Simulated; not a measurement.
SiMo$_{3}$:
```yaml
crystal:
  lattice:
    - [0.00000, 3.06988, 3.06988]
    - [3.06988, 0.00000, 3.06988]
    - [3.06988, 3.06988, 0.00000]
  atoms:
    - { symbol: Si, position: [0.00000, 0.00000, 0.00000] }
    - { symbol: Mo, position: [0.50000, 0.50000, 0.50000] }
    - { symbol: Mo, position: [0.25000, 0.25000, 0.25000] }
    - { symbol: Mo, position: [0.75000, 0.75000, 0.75000] }
```

Relaxed with PBEsol. Special points in fractions of this cell's reciprocal vectors: Γ (0.000, 0.000, 0.000); X (0.500, 0.000, 0.500); U (0.625, 0.250, 0.625); K (0.375, 0.375, 0.750); L (0.500, 0.500, 0.500); W (0.500, 0.250, 0.750).

Question: List the band energies nearest the Fermi level at these points for the unnamed program at the PBEsol with spin–orbit coupling level (PAW).

Answer: In eV from the Fermi level; about four levels below and three above (degenerate sets whole), none deeper than 8.9 eV; points with the same levels are listed once.

```
k                    below                above
-  -----------------------  -------------------
Γ  -2.06 -2.06 -2.06 -2.06  1.52 1.52 1.52 1.52
X  -2.59 -2.59 -1.29 -1.29  0.36 0.36 0.45 0.45
U  -0.36 -0.36 -0.08 -0.08  0.39 0.39 0.86 0.86
L  -0.73 -0.73 -0.48 -0.48  1.62 1.62 1.73 1.73
W  -1.40 -1.40 -0.48 -0.48  0.12 0.12 0.94 0.94
```

Space group Fm-3m. The cell is a constructed one: a structure type filled with these elements; neither database checked (COD, Materials Project) lists it. COD files the formula under space group No. 223. Whether it is the stable phase at ambient conditions was not checked. Symmetry was held in the PBEsol relaxation; whether a distortion lowers the energy is not shown. The run is not spin-polarised.

Potentials: the earlier of the program's two PAW sets. The files were generated under PBE; for other functionals the program regenerates the frozen cores, and for LDA and PBEsol the local potential too.
